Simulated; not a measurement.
Y2CF2:
```
CELL_PARAMETERS angstrom
      3.57388     0.00000     0.00000
     -1.78694     3.09507     0.00000
      0.00000     0.00000    36.00000
ATOMIC_POSITIONS crystal
  F  0.33333 0.66667 0.42934
  Y  0.66667 0.33333 0.46188
  C  0.00000 0.00000 0.50000
  Y  0.33333 0.66667 0.53812
  F  0.66667 0.33333 0.57066
```
Free-standing layer in the xy plane with vacuum along z and no interaction between images.

Relaxed with PBE. Special points in fractions of this cell's reciprocal vectors: Γ (0.000, 0.000, 0.000); M (0.500, 0.000, 0.000); K (0.333, 0.333, 0.000).

### Question
List the band energies nearest the valence-band maximum at these points for the unnamed program at the PBE level (PAW).

### Answer
In eV from the valence-band maximum; about four levels below and three above (degenerate sets whole), none deeper than 8.9 eV; … stands for higher levels left out; points with the same levels are listed once.

```json
[
 {"k": "Γ", "below": "-5.56 -1.48 0.00 0.00", "above": "2.79 2.97 3.15 3.15"},
 {"k": "M", "below": "-5.50 -1.58 -0.61 -0.17", "above": "1.14 …"},
 {"k": "K", "below": "-5.49 -5.49 -1.22 -1.22 -0.61", "above": "2.99 3.94 3.94"}
]
```

Space group P-3m1 (M2XT2 MXene (fcc sites)-type). The layer was typed in or built on a layer type; whether it exists free-standing was not checked. Symmetry was held in the PBE relaxation; its stability against distortions is not shown here. No spin polarisation was allowed. Spin–orbit coupling is left out wherever it is not named.

Potentials: the later of the program's two PAW sets.
